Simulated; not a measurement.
AgBr:
```xyz
2
Lattice="0.0000 2.9151 2.9151 2.9151 0.0000 2.9151 2.9151 2.9151 0.0000" Properties=species:S:1:pos:R:3 pbc="T T T"
Ag     2.9151     2.9151     2.9151
Br     0.0000     0.0000     0.0000
```

Relaxed with HSE06. Special points in fractions of this cell's reciprocal vectors: Γ (0.000, 0.000, 0.000); X (0.500, 0.000, 0.500); U (0.625, 0.250, 0.625); K (0.375, 0.375, 0.750); L (0.500, 0.500, 0.500); W (0.500, 0.250, 0.750).

Question: List the band energies nearest the valence-band maximum at these points for the unnamed program at the HSE06 level (PAW).

Answer: In eV from the valence-band maximum; about four levels below and three above (degenerate sets whole), none deeper than 8.9 eV; … stands for higher levels left out; points with the same levels are listed once.

```
k                                below            above
-  -----------------------------------  ---------------
Γ  -3.15 -3.15 -3.15 -1.66 -1.66 -1.66           2.04 …
X        -2.79 -2.79 -2.72 -2.56 -2.56  3.14 8.33 10.44
U              -2.84 -2.51 -2.20 -1.20   4.45 8.18 9.61
L          -2.89 -2.89 -2.41 0.00 0.00      5.10 8.12 …
W              -2.79 -2.49 -2.49 -1.50      5.19 8.64 …
```

Space group Fm-3m (rock salt). Symmetry was held in the HSE06 relaxation. No spin polarisation was allowed. The hybrid was solved on a coarse mesh, the path and, where they were found, the r²SCAN edge points; its band edges are the extreme levels among these. Spin–orbit coupling is left out wherever it is not named.

Potentials: the later of the program's two PAW sets.
